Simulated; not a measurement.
Input:

Input:
```yaml
crystal:
  lattice:
    - [0.0, 2.9041906198, 2.9041906198]
    - [2.9041906198, 0.0, 2.9041906198]
    - [2.9041906198, 2.9041906198, 0.0]
  atoms:
    - { symbol: Pd, position: [0.5, 0.5, 0.5] }
    - { symbol: Pd, position: [0.75, 0.75, 0.75] }
kpoints:
  mp_grid: { grid: [12, 12, 12] }
basis: { xc_grid: 2 }
hamiltonian:
  xc: pbe
  pseudopotentials: { kind: paw }
scf:
  occupations: { method: gaussian, width: 0.1 }
relax:
  f_tol: 0.01
  max_steps: 60
  cell: { stress_tol: 0.008 }
output: { eigenvalues: true }
```

Output (shortened):

```
Pseudopotential: Pd, paw, valence charge 18
Functional definition: PBE
Crystal: 2 atoms, lattice volume = 48.990 Å³
Basis set: ecut = 420 eV, 941 PW (Γ), exchange–correlation on 60×60×60 points (8 copies of the dense FFT grid, shifted against one another)
Bands: 22, of which v1, the nominal top of the filled ones, is band 18 counted from 1 (17 counted from 0)
Symmetry: 48 space group operations
Space group: Fd-3m (ITA 227), of the structure as read, at distance tolerance 3.7e-5 Å
k-points: 72 of 1728
SCF iter   1: F=—  HF=-13943.425260 eV  |F-HF|=—  |Δ(HF+E_count)|=         —  Δρ=6.56e-3  dr2=3.40e-3  ethr=1.77e-3  ⟨swp⟩=5.4  Hψ=6838  notcnv=0
preconditioner: auto → LDOS
SCF iter   2: F=—  HF=-13943.426056 eV  |F-HF|=—  |Δ(HF+E_count)|=   7.96e-4  Δρ=6.29e-4  dr2=8.60e-5  ethr=9.44e-6  ⟨swp⟩=2.1  Hψ=2470  notcnv=0
SCF iter   3: F=—  HF=-13943.426073 eV  |F-HF|=—  |Δ(HF+E_count)|=   1.70e-5  Δρ=9.12e-5  dr2=4.77e-6  ethr=2.39e-7  ⟨swp⟩=2.5  Hψ=2310  notcnv=0
SCF iter   4: F=—  HF=-13943.426078 eV  |F-HF|=—  |Δ(HF+E_count)|=   4.72e-6  Δρ=8.68e-5  dr2=3.69e-6  ethr=1.33e-8  ⟨swp⟩=2.1  Hψ=2726  notcnv=0
iter 5 did not close the SCF: its close was put off for the readings that it lacked (scf_convergence_deferred on its scf_iter line)
SCF iter   5: F=-13943.426077 eV  HF=-13943.426077 eV  |F-HF|=9.75e-9  |Δ(HF+E_count)|=   7.60e-7  Δρ=8.32e-6  dr2=3.19e-8  ethr=1.02e-8  ⟨swp⟩=2.0  Hψ=2266  notcnv=0
SCF iter   6: F=-13943.426077 eV  HF=-13943.426077 eV  |F-HF|=5.24e-10  |Δ(HF+E_count)|=   2.20e-8  Δρ=1.03e-6  dr2=3.27e-10  ethr=8.86e-11  ⟨swp⟩=2.0  Hψ=5485  notcnv=0
SCF 1 converged in 6 iterations: F = -13943.426077 eV  dr2 = 3.27e-10
relax step   1: F+E_penalty+E_count = -13943.42607692 eV  Δ(F+E_penalty+E_count) = +0.000e0 eV  max|allowed force component| = 9.252e-18 eV/Å  Δτ_max = 0.0000 Å  P = +0.005 GPa  Ω = 48.990 Å³  (6 SCF iters, dr2 threshold 1.00e-7 eV, accepted)
Crystal: 2 atoms, lattice volume = 48.990 Å³
iter 1 solved again at ethr=7.09e-8 eV; its pass at ethr=3.10e-3 eV (dr2=2.55e-5 eV) is discarded
SCF iter   1: F=—  HF=-13943.426075 eV  |F-HF|=—  |Δ(HF+E_count)|=         —  Δρ=9.06e-7  dr2=1.82e-10  ethr=7.09e-8  ⟨swp⟩=2.9  Hψ=10545  notcnv=0
preconditioner: auto → LDOS
SCF iter   2: F=—  HF=-13943.426077 eV  |F-HF|=—  |Δ(HF+E_count)|=   1.90e-6  Δρ=7.81e-7  dr2=2.23e-10  ethr=5.06e-13 (applied; sched 1.00e-12)  ⟨swp⟩=3.3  Hψ=4078  notcnv=0
SCF iter   3: F=—  HF=-13943.426077 eV  |F-HF|=—  |Δ(HF+E_count)|=  3.27e-11  Δρ=3.60e-7  dr2=5.05e-11  ethr=6.20e-13 (applied; sched 1.00e-12)  ⟨swp⟩=2.0  Hψ=2603  notcnv=0
SCF iter   4: F=—  HF=-13943.426077 eV  |F-HF|=—  |Δ(HF+E_count)|=  7.28e-12  Δρ=1.70e-7  dr2=1.02e-11  ethr=1.40e-13 (applied; sched 1.00e-12)  ⟨swp⟩=2.4  Hψ=2273  notcnv=0
SCF iter   5: F=—  HF=-13943.426077 eV  |F-HF|=—  |Δ(HF+E_count)|=  3.64e-12  Δρ=5.83e-8  dr2=1.24e-12  ethr=2.84e-14 (applied; sched 1.00e-12)  ⟨swp⟩=2.4  Hψ=2339  notcnv=0
SCF iter   6: F=-13943.426077 eV  HF=-13943.426077 eV  |F-HF|=1.82e-12  |Δ(HF+E_count)|=    0.00e0  Δρ=3.04e-9  dr2=4.55e-15  ethr=1.00e-12  ⟨swp⟩=4.0  Hψ=5283  notcnv=0
SCF 2 converged in 6 iterations: F = -13943.426077 eV  dr2 = 4.55e-15
relax step   2: F+E_penalty+E_count = -13943.42607692 eV  Δ(F+E_penalty+E_count) = -1.801e-10 eV  max|allowed force component| = 2.313e-17 eV/Å  Δτ_max = 0.0000 Å  P = +0.005 GPa  Ω = 48.990 Å³  stress off target by 5.23e-3 GPa  SCF on the basis re-selected …
basis re-selected at this cell: Δ(F+E_penalty+E_count) = -1.801e-10 eV, ΔP =  0.000 GPa vs the last step
the relaxation is at rest under the 48 symmetry operations that the run kept from its start: a minimum is not shown …
SCF converged after 6 iterations
Stability not checked: this state was not tested for a lower state beside it, because too few of the mixer's solves of this state at the end of the SCF gave a …
Free energy (F): -13943.426077 eV
Harris-Foulkes:  -13943.426077 eV  (|F-HF|=1.82e-12)
Internal energy: -13943.384230 eV  (E = F + TS)
E sigma→0 (E₀):  -13943.405153 eV
Entropy (-TS):   -0.041847 eV (-20.924 meV/atom)
Fermi energy:    9.952154 eV
--- Per-component energies (eV) ---
  E_band       = -615.837756
  E_kinetic    = 1027.388736
  E_local      = -5488.630394  (includes V_loc(G=0)·N_el)
  E_nonlocal   = 436.275720
  E_hartree    = 2244.926041
  E_xc         = -334.288818
  E_vxc        = -418.861052  (∫ρ·V_xc dr)
  E_paw        = -7502.200408  (= ΣΔE_a)
  E_vpaw       = -661.863216  (= ΣTr[D̂ρ^β])
  E_aug_tail   = 0.000374  (compensation charges beyond the density's cutoff)
  E_ewald      = -4326.855481
  E_smearing   = -0.041847  (= −TS)
  E_closure    = 0.000000  (closes the sum)
  Σ components = -13943.426077   (vs F -13943.426077, Δ=0.00e0)
  [band-id]    e_kinetic+e_local+e_nonlocal+2·e_hartree+e_vxc+e_vpaw+e_augmentation_tail = -615.837750   (vs E_band -615.837756, Δ=6.19e-6)
--- Forces (eV/Å), atoms counted from 1 ---
  atom   1  Pd     0.00000000     0.00000000     0.00000000
  atom   2  Pd     0.00000000     0.00000000     0.00000000
  max |Σ_I F_I| component: 4.63e-18 eV/Å
--- Stress (GPa, compression-positive) ---
        0.005226       0.000000       0.000000
        0.000000       0.005226       0.000000
        0.000000       0.000000       0.005226
  P = ⅓ Tr σ = 0.0052 GPa (0.052 kbar)
--- Band table (eV; the first three rows and the last of 72) ---
  k-point 0: bands = ["-73.9411", "-73.8242", "-39.7731", "-39.7731", "-39.7731", "-39.4853", "-39.4853", "-39.4853", "5.5010", "6.6860", "6.6860", "6.8100", "6.8100", "6.8100", "8.6639", "8.6639", "8.6639", "9.7936", "9.7936", "21.5133", "21.5133", "21.5133"]…
  k-point 1: bands = ["-73.9397", "-73.8257", "-39.7750", "-39.7750", "-39.7720", "-39.4866", "-39.4834", "-39.4834", "5.6000", "6.6086", "6.6086", "6.8119", "6.9136", "6.9136", "8.6294", "8.6531", "8.6531", "9.7953", "9.7953", "19.5973", "20.8440", "20.8440"]…
  k-point 2: bands = ["-73.9354", "-73.8300", "-39.7803", "-39.7803", "-39.7692", "-39.4900", "-39.4781", "-39.4781", "5.8784", "6.5371", "6.5371", "6.8253", "7.0465", "7.0465", "8.5511", "8.6409", "8.6409", "9.7942", "9.7942", "17.5117", "20.0692", "20.0692"]…
  k-point 71: bands = ["-73.8828", "-73.8828", "-39.8276", "-39.8276", "-39.6304", "-39.6304", "-39.4313", "-39.4313", "6.2433", "6.2433", "7.1610", "7.1610", "7.7808", "7.7808", "8.1536", "8.1536", "10.0396", "10.0396", "12.2311", "12.2311", "13.5464", "13.5464"]
--- Relaxed structure (1 steps of the walk, 1 accepted, 1 SCFs on fresh bases) ---
  F+E_penalty+E_count = -13943.42607692 eV   max|allowed force component| = 2.313e-17 eV/Å   (the final SCF, on the basis selected at the relaxed cell)
  cell:  # Å, volume = 48.9898 Å³
    - [0.0, 2.9041906198, 2.9041906198]
    - [2.9041906198, 0.0, 2.9041906198]
    - [2.9041906198, 2.9041906198, 0.0]
  atoms:
    - { symbol: Pd, position: [0.5, 0.5, 0.5] }
    - { symbol: Pd, position: [0.75, 0.75, 0.75] }
```

Cost: roughly 5 core-seconds on shared cores.

The start of the workflow was typed in or built on a structure type; neither database checked (COD, Materials Project) lists it. It is not the phase usual at ambient conditions (space group No. 225). The cell was relaxed with PBE under the symmetry of its start; whether a distortion lowers the energy is not shown. The run is not spin-polarised. Spin–orbit coupling is left out wherever it is not named.

Potentials: the later of the program's two PAW sets.

The program is a plane-wave DFT code.
